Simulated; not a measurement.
**AuCu3-type RaGe3**

The computed numbers are results of PBE with spin–orbit coupling (two-component spinors) in a plane-wave PAW code at 600 eV, Γ-centred 8×8×8 mesh, 0.05 eV Gaussian smearing; PAW files: the program's generated set soft_2.

```cif
data_structure
_symmetry_space_group_name_H-M 'P 1'
_symmetry_Int_Tables_number 1
_cell_length_a 4.7550
_cell_length_b 4.7550
_cell_length_c 4.7550
_cell_angle_alpha 90.000
_cell_angle_beta 90.000
_cell_angle_gamma 90.000
_cell_volume 107.51
loop_
_atom_site_label
_atom_site_type_symbol
_atom_site_fract_x
_atom_site_fract_y
_atom_site_fract_z
_atom_site_occupancy
Ra1 Ra 0.00000 0.00000 0.00000 1
Ge1 Ge 0.00000 0.50000 0.50000 1
Ge2 Ge 0.50000 0.50000 0.00000 1
Ge3 Ge 0.50000 0.00000 0.50000 1
```

The cell came from substitution into a structure type; whether the compound takes it is for experiment to say.

The pressure at this geometry is -0.1 GPa.

Question: Which orbitals carry the states at the Fermi level, and how many states are there?

Answer: Within 0.1 eV of it: Ge 4p 93 % (shares among the projected shells). The density of states at the Fermi level is about 0.57 states/eV per cell, averaged over 0.3 eV.

Density of states (tetrahedra, averaged over 0.5 eV; states/eV per cell of 4 atoms; energy in eV from the Fermi level; projections on Löwdin-orthogonalised atomic orbitals, summed over sites):

```
    E  total  Ge 4p  Ge 4s  Ra 6p  Ra 7s  Ra 6s
-3.60   0.04   0.04   0.00   0.00   0.00   0.00
-3.10   0.43   0.38   0.02   0.00   0.02   0.00
-2.60   1.87   1.60   0.10   0.02   0.08   0.03
-2.10   2.32   1.99   0.13   0.06   0.07   0.03
-1.60   2.62   2.33   0.10   0.07   0.01   0.01
-1.10   3.90   3.33   0.16   0.18   0.02   0.01
-0.60   3.90   3.27   0.20   0.18   0.02   0.01
-0.10   1.02   0.86   0.05   0.02   0.01   0.00
 0.40   2.81   2.34   0.19   0.06   0.01   0.00
 0.90   2.94   2.45   0.20   0.04   0.01   0.00
 1.40   1.88   1.57   0.12   0.03   0.01   0.00
 1.90   2.14   1.78   0.12   0.01   0.01   0.00
 2.40   1.79   1.52   0.06   0.01   0.01   0.00
 2.90   2.05   1.73   0.05   0.01   0.01   0.00
```

Wall-clock times with 4 atoms in the input: PBE single point, 40 s; PBE single point with spin-orbit coupling, 63 s. They ran on 2 threads (processor not recorded). Each time covers all that its run computed. The program was a development build.
